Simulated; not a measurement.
Input:

Input:
```yaml
crystal:
  lattice:
    - [4.596024949, 0.0, 0.0]
    - [-2.2980124745, 3.9802743623, 0.0]
    - [0.0, 0.0, 7.161303]
  atoms:
    - { symbol: Sb, position: [0.3333333333, 0.6666666667, 0.2467] }
    - { symbol: Sb, position: [0.6666666667, 0.3333333333, 0.7533] }
    - { symbol: Mg, position: [0.0, 0.0, 0.0] }
    - { symbol: Mg, position: [0.3333333333, 0.6666666667, 0.647] }
    - { symbol: Mg, position: [0.6666666667, 0.3333333333, 0.353] }
kpoints:
  mp_grid: { grid: [6, 6, 4] }
basis: { xc_grid: 2 }
hamiltonian:
  xc: pbesol
  pseudopotentials: { kind: paw }
scf:
  occupations: { method: gaussian, width: 0.05 }
relax:
  f_tol: 0.02
  max_steps: 150
  cell: {}
output: { eigenvalues: true }
```

Output (shortened):

```
Pseudopotential: Sb, paw, valence charge 15
Pseudopotential: Mg, paw, valence charge 10
Functional definition: PBEsol
Crystal: 5 atoms, lattice volume = 131.005 Å³
Basis set: ecut = 420 eV, 2597 PW (Γ), exchange–correlation on 64×64×96 points (8 copies of the dense FFT grid, shifted against one another)
Bands: 36, of which v1, the nominal top of the filled ones, is band 30 counted from 1 (29 counted from 0)
Symmetry: 12 space group operations
Space group: P-3m1 (ITA 164), of the structure as read, at distance tolerance 5.1e-5 Å
k-points: 24 of 144
SCF iter   1: F=—  HF=-18554.071788 eV  |F-HF|=—  |Δ(HF+E_count)|=         —  Δρ=3.11e-3  dr2=1.17e-2  ethr=1.77e-3  ⟨swp⟩=7.8  Hψ=4080  notcnv=0  defer=1
preconditioner: auto → Resta (q_TF=auto, 2.395 Å⁻¹)
SCF iter   2: F=—  HF=-18554.068593 eV  |F-HF|=—  |Δ(HF+E_count)|=   3.19e-3  Δρ=1.58e-3  dr2=4.03e-3  ethr=1.95e-5  ⟨swp⟩=2.5  Hψ=1638  notcnv=0  defer=3
SCF iter   3: F=—  HF=-18554.068124 eV  |F-HF|=—  |Δ(HF+E_count)|=   4.69e-4  Δρ=3.33e-4  dr2=2.48e-4  ethr=6.72e-6  ⟨swp⟩=2.4  Hψ=1234  notcnv=0  defer=3
SCF iter   4: F=—  HF=-18554.068162 eV  |F-HF|=—  |Δ(HF+E_count)|=   3.72e-5  Δρ=1.13e-4  dr2=3.83e-5  ethr=4.13e-7  ⟨swp⟩=2.8  Hψ=1238  notcnv=0  defer=3
SCF iter   5: F=—  HF=-18554.068182 eV  |F-HF|=—  |Δ(HF+E_count)|=   2.00e-5  Δρ=4.04e-5  dr2=3.75e-6  ethr=6.39e-8  ⟨swp⟩=2.0  Hψ=1258  notcnv=0  defer=3
SCF iter   6: F=—  HF=-18554.068183 eV  |F-HF|=—  |Δ(HF+E_count)|=   1.90e-6  Δρ=1.18e-5  dr2=2.40e-7  ethr=6.25e-9  ⟨swp⟩=2.0  Hψ=1257  notcnv=0  defer=3
SCF iter   7: F=-18554.068184 eV  HF=-18554.068184 eV  |F-HF|=7.31e-9  |Δ(HF+E_count)|=   1.68e-7  Δρ=3.42e-6  dr2=2.21e-8  ethr=1.67e-10  ⟨swp⟩=9.8  Hψ=3884  notcnv=0
SCF 1 converged in 7 iterations: F = -18554.068184 eV  dr2 = 2.21e-8
relax step   1: F+E_penalty+E_count = -18554.06818366 eV  Δ(F+E_penalty+E_count) = +0.000e0 eV  max|allowed force component| = 8.180e-1 eV/Å  Δτ_max = 0.0000 Å  P = +0.340 GPa  Ω = 131.005 Å³  (7 SCF iters, dr2 threshold 1.00e-7 eV, accepted)
Crystal: 5 atoms, lattice volume = 130.161 Å³
Basis set: ecut = 420 eV, 2525 PW (Γ), exchange–correlation on 64×64×96 points (8 copies of the dense FFT grid, shifted against one another)
iter 1 solved again at ethr=7.02e-5 eV; its pass at ethr=3.10e-3 eV (dr2=4.21e-2 eV) is discarded
SCF iter   1: F=—  HF=-18554.211006 eV  |F-HF|=—  |Δ(HF+E_count)|=         —  Δρ=6.44e-3  dr2=4.39e-2  ethr=7.02e-5  ⟨swp⟩=1.4  Hψ=4121  notcnv=0
preconditioner: auto → LDOS
SCF iter   2: F=—  HF=-18554.209397 eV  |F-HF|=—  |Δ(HF+E_count)|=   1.61e-3  Δρ=3.82e-3  dr2=4.33e-2  ethr=7.02e-5  ⟨swp⟩=3.0  Hψ=1528  notcnv=0
SCF iter   3: F=—  HF=-18554.199698 eV  |F-HF|=—  |Δ(HF+E_count)|=   9.70e-3  Δρ=1.08e-3  dr2=9.05e-3  ethr=7.02e-5  ⟨swp⟩=2.8  Hψ=1489  notcnv=0
SCF iter   4: F=—  HF=-18554.197823 eV  |F-HF|=—  |Δ(HF+E_count)|=   1.87e-3  Δρ=3.04e-4  dr2=2.76e-4  ethr=1.51e-5  ⟨swp⟩=2.0  Hψ=969  notcnv=0
SCF iter   5: F=—  HF=-18554.197796 eV  |F-HF|=—  |Δ(HF+E_count)|=   2.67e-5  Δρ=3.63e-5  dr2=3.39e-6  ethr=4.60e-7  ⟨swp⟩=2.0  Hψ=1296  notcnv=0
SCF iter   6: F=-18554.197796 eV  HF=-18554.197796 eV  |F-HF|=1.86e-7  |Δ(HF+E_count)|=   4.61e-7  Δρ=1.19e-5  dr2=2.32e-7  ethr=8.33e-10  ⟨swp⟩=8.3  Hψ=4258  notcnv=0
SCF 2 converged in 6 iterations: F = -18554.197796 eV  dr2 = 2.32e-7
relax step   2: F+E_penalty+E_count = -18554.19779553 eV  Δ(F+E_penalty+E_count) = -1.296e-1 eV  max|allowed force component| = 2.311e-1 eV/Å  Δτ_max = 0.1954 Å  P = -0.623 GPa  Ω = 130.161 Å³  energy of the carried Pulay correction = +8.560e-5 eV  (6 SCF …
Crystal: 5 atoms, lattice volume = 129.199 Å³
Basis set: ecut = 420 eV, 2563 PW (Γ), exchange–correlation on 64×64×96 points (8 copies of the dense FFT grid, shifted against one another)
iter 1 solved again at ethr=2.06e-5 eV; its pass at ethr=3.10e-3 eV (dr2=1.23e-2 eV) is discarded
SCF iter   1: F=—  HF=-18554.222950 eV  |F-HF|=—  |Δ(HF+E_count)|=         —  Δρ=2.93e-3  dr2=1.32e-2  ethr=2.06e-5  ⟨swp⟩=2.1  Hψ=4941  notcnv=0
preconditioner: auto → Resta (q_TF=auto, 2.401 Å⁻¹)
SCF iter   2: F=—  HF=-18554.220994 eV  |F-HF|=—  |Δ(HF+E_count)|=   1.96e-3  Δρ=1.56e-3  dr2=2.21e-3  ethr=2.06e-5  ⟨swp⟩=2.0  Hψ=979  notcnv=0
SCF iter   3: F=—  HF=-18554.220972 eV  |F-HF|=—  |Δ(HF+E_count)|=   2.15e-5  Δρ=2.98e-4  dr2=1.12e-4  ethr=3.68e-6  ⟨swp⟩=2.0  Hψ=1429  notcnv=0
SCF iter   4: F=—  HF=-18554.220976 eV  |F-HF|=—  |Δ(HF+E_count)|=   3.91e-6  Δρ=5.89e-5  dr2=9.60e-6  ethr=1.87e-7  ⟨swp⟩=2.4  Hψ=1406  notcnv=0
SCF iter   5: F=—  HF=-18554.220977 eV  |F-HF|=—  |Δ(HF+E_count)|=   6.79e-7  Δρ=1.53e-5  dr2=5.38e-7  ethr=1.60e-8  ⟨swp⟩=2.0  Hψ=1000  notcnv=0
SCF iter   6: F=-18554.220977 eV  HF=-18554.220977 eV  |F-HF|=2.50e-9  |Δ(HF+E_count)|=   1.96e-7  Δρ=6.06e-6  dr2=6.05e-8  ethr=8.33e-10  ⟨swp⟩=6.4  Hψ=3550  notcnv=0
SCF 3 converged in 6 iterations: F = -18554.220977 eV  dr2 = 6.05e-8
relax step   3: F+E_penalty+E_count = -18554.22097709 eV  Δ(F+E_penalty+E_count) = -2.318e-2 eV  max|allowed force component| = 5.524e-2 eV/Å  Δτ_max = 0.0653 Å  P = -0.185 GPa  Ω = 129.199 Å³  energy of the carried Pulay correction = +1.839e-4 eV  (6 SCF …
Crystal: 5 atoms, lattice volume = 128.882 Å³
Basis set: ecut = 420 eV, 2513 PW (Γ), exchange–correlation on 64×64×96 points (8 copies of the dense FFT grid, shifted against one another)
iter 1 solved again at ethr=4.05e-7 eV; its pass at ethr=3.10e-3 eV (dr2=2.43e-4 eV) is discarded
SCF iter   1: F=—  HF=-18554.222282 eV  |F-HF|=—  |Δ(HF+E_count)|=         —  Δρ=5.19e-4  dr2=2.69e-4  ethr=4.05e-7  ⟨swp⟩=3.0  Hψ=4697  notcnv=0
preconditioner: auto → Resta (q_TF=auto, 2.402 Å⁻¹)
SCF iter   2: F=—  HF=-18554.222214 eV  |F-HF|=—  |Δ(HF+E_count)|=   6.81e-5  Δρ=2.90e-4  dr2=8.85e-5  ethr=4.05e-7  ⟨swp⟩=1.0  Hψ=864  notcnv=0
SCF iter   3: F=—  HF=-18554.222201 eV  |F-HF|=—  |Δ(HF+E_count)|=   1.26e-5  Δρ=3.81e-5  dr2=3.61e-6  ethr=1.47e-7  ⟨swp⟩=2.0  Hψ=1055  notcnv=0
SCF iter   4: F=-18554.222201 eV  HF=-18554.222201 eV  |F-HF|=3.70e-8  |Δ(HF+E_count)|=   4.01e-7  Δρ=1.46e-5  dr2=3.87e-7  ethr=8.33e-10  ⟨swp⟩=7.3  Hψ=3930  notcnv=0
SCF 4 converged in 4 iterations: F = -18554.222201 eV  dr2 = 3.87e-7
relax step   4: F+E_penalty+E_count = -18554.22220065 eV  Δ(F+E_penalty+E_count) = -1.224e-3 eV  max|allowed force component| = 1.687e-2 eV/Å  Δτ_max = 0.0102 Å  P = -0.022 GPa  Ω = 128.882 Å³  energy of the carried Pulay correction = +2.165e-4 eV  (4 SCF …
Crystal: 5 atoms, lattice volume = 128.882 Å³
iter 1 solved again at ethr=1.98e-7 eV; its pass at ethr=3.10e-3 eV (dr2=1.19e-4 eV) is discarded
SCF iter   1: F=—  HF=-18554.222011 eV  |F-HF|=—  |Δ(HF+E_count)|=         —  Δρ=1.96e-5  dr2=4.11e-7  ethr=1.98e-7  ⟨swp⟩=3.1  Hψ=6196  notcnv=0
preconditioner: auto → Resta (q_TF=auto, 2.402 Å⁻¹)
SCF iter   2: F=—  HF=-18554.221984 eV  |F-HF|=—  |Δ(HF+E_count)|=   2.77e-5  Δρ=1.08e-5  dr2=1.80e-7  ethr=6.85e-10  ⟨swp⟩=2.7  Hψ=1601  notcnv=0
SCF iter   3: F=—  HF=-18554.221984 eV  |F-HF|=—  |Δ(HF+E_count)|=   2.84e-8  Δρ=3.13e-6  dr2=1.84e-8  ethr=3.00e-10  ⟨swp⟩=2.3  Hψ=1205  notcnv=0
SCF iter   4: F=—  HF=-18554.221984 eV  |F-HF|=—  |Δ(HF+E_count)|=   3.00e-9  Δρ=1.28e-6  dr2=2.23e-9  ethr=3.07e-11  ⟨swp⟩=2.1  Hψ=1314  notcnv=0
SCF iter   5: F=—  HF=-18554.221984 eV  |F-HF|=—  |Δ(HF+E_count)|=  9.20e-10  Δρ=2.88e-7  dr2=1.46e-10  ethr=3.72e-12  ⟨swp⟩=2.0  Hψ=1297  notcnv=0
SCF iter   6: F=-18554.221984 eV  HF=-18554.221984 eV  |F-HF|=0.00e0  |Δ(HF+E_count)|=  8.00e-11  Δρ=7.87e-8  dr2=1.20e-11  ethr=1.00e-12  ⟨swp⟩=5.4  Hψ=3030  notcnv=0
SCF 5 converged in 6 iterations: F = -18554.221984 eV  dr2 = 1.20e-11
relax step   5: F+E_penalty+E_count = -18554.22198373 eV  Δ(F+E_penalty+E_count) = +2.169e-4 eV  max|allowed force component| = 1.679e-2 eV/Å  Δτ_max = 0.0000 Å  P = -0.021 GPa  Ω = 128.882 Å³  stress off target by 2.69e-2 GPa  SCF on the basis re-selected at …
basis re-selected at this cell: Δ(F+E_penalty+E_count) = +2.169e-4 eV, ΔP = +0.001 GPa vs the last step
the relaxation is at rest under the 12 symmetry operations that the run kept from its start: a minimum is not shown …
SCF converged after 6 iterations
Free energy (F): -18554.221984 eV
Harris-Foulkes:  -18554.221984 eV  (|F-HF|=0.00e0)
Internal energy: -18554.221974 eV  (E = F + TS)
E sigma→0 (E₀):  -18554.221979 eV
Entropy (-TS):   -0.000009 eV (-0.002 meV/atom)
Fermi energy:    7.563489 eV
--- Per-component energies (eV) ---
  E_band       = -1418.501749
  E_kinetic    = 644.622949
  E_local      = -8262.461098  (includes V_loc(G=0)·N_el)
  E_nonlocal   = 1018.829252
  E_hartree    = 3281.205102
  E_xc         = -361.433353
  E_vxc        = -305.588906  (∫ρ·V_xc dr)
  E_paw        = -9847.036480  (= ΣΔE_a)
  E_vpaw       = -1076.314186  (= ΣTr[D̂ρ^β])
  E_aug_tail   = -0.000010  (compensation charges beyond the density's cutoff)
  E_ewald      = -5028.788637
  E_core_change = 0.840301  (= ΣΔE_core)
  E_smearing   = -0.000009  (= −TS)
  E_closure    =  0.000000  (closes the sum)
  Σ components = -18554.221984   (vs F -18554.221984, Δ=0.00e0)
  [band-id]    e_kinetic+e_local+e_nonlocal+2·e_hartree+e_vxc+e_vpaw+e_augmentation_tail = -1418.501794   (vs E_band -1418.501749, Δ=-4.53e-5)
--- Forces (eV/Å), atoms counted from 1 ---
  atom   1  Sb     0.00000000     0.00000000    -0.01678692
  atom   2  Sb     0.00000000     0.00000000     0.01678692
  atom   3  Mg     0.00000000     0.00000000     0.00000000
  atom   4  Mg     0.00000000     0.00000000    -0.00848502
  atom   5  Mg     0.00000000     0.00000000     0.00848502
  max |Σ_I F_I| component: 9.25e-18 eV/Å
--- Stress (GPa, compression-positive) ---
       -0.018254       0.000000       0.000000
        0.000000      -0.018254       0.000000
        0.000000       0.000000      -0.026895
  P = ⅓ Tr σ = -0.0211 GPa (-0.211 kbar)
--- Band table (eV; the first three rows and the last of 24) ---
  k-point 0: bands = ["-69.1211", "-68.4879", "-68.4868", "-36.0647", "-36.0571", "-36.0571", "-35.4334", "-35.4334", "-35.4313", "-35.4277", "-35.4277", "-35.4254", "-20.7725", "-20.7725", "-20.7724", "-20.7724", "-20.7663", "-20.7660", "-20.7519", …
  k-point 1: bands = ["-69.1211", "-68.4879", "-68.4868", "-36.0647", "-36.0571", "-36.0571", "-35.4333", "-35.4333", "-35.4313", "-35.4277", "-35.4277", "-35.4254", "-20.7728", "-20.7728", "-20.7721", "-20.7721", "-20.7663", "-20.7660", "-20.7519", …
  k-point 2: bands = ["-69.1211", "-68.4879", "-68.4868", "-36.0647", "-36.0571", "-36.0571", "-35.4333", "-35.4333", "-35.4313", "-35.4277", "-35.4277", "-35.4254", "-20.7729", "-20.7729", "-20.7719", "-20.7719", "-20.7663", "-20.7660", "-20.7519", …
  k-point 23: bands = ["-69.1211", "-68.4874", "-68.4874", "-36.0647", "-36.0572", "-36.0572", "-35.4344", "-35.4336", "-35.4336", "-35.4270", "-35.4255", "-35.4255", "-20.7733", "-20.7726", "-20.7726", "-20.7712", "-20.7647", "-20.7647", "-20.7509", …
--- Relaxed structure (4 steps of the walk, 4 accepted, 1 SCFs on fresh bases) ---
  F+E_penalty+E_count = -18554.22198373 eV   max|allowed force component| = 1.679e-2 eV/Å   (the final SCF, on the basis selected at the relaxed cell)
  cell:  # Å, volume = 128.8815 Å³
    - [4.555021917939751, 0.0, 0.0]
    - [-2.2775109589698754, 3.9447646957307407, 0.0]
    - [0.0, 0.0, 7.172641712535806]
  atoms:
    - { symbol: Sb, position: [0.33333333333333337, 0.6666666666666667, 0.2245988402805415] }
    - { symbol: Sb, position: [0.6666666666666667, 0.33333333333333337, 0.7754011597194584] }
    - { symbol: Mg, position: [0.0, 0.0, 1.9378858578968739e-19] }
    - { symbol: Mg, position: [0.33333333333333337, 0.6666666666666667, 0.6332275915598029] }
    - { symbol: Mg, position: [0.6666666666666667, 0.33333333333333337, 0.36677240844019693] }
```

Cost: roughly 30 core-seconds on shared cores.

The PBEsol relaxation kept the symmetry of its start. Scalar-relativistic: spin–orbit coupling is off unless named, which matters more the heavier the elements.

Potentials: the later of the program's two PAW sets.

The program is a plane-wave DFT code.
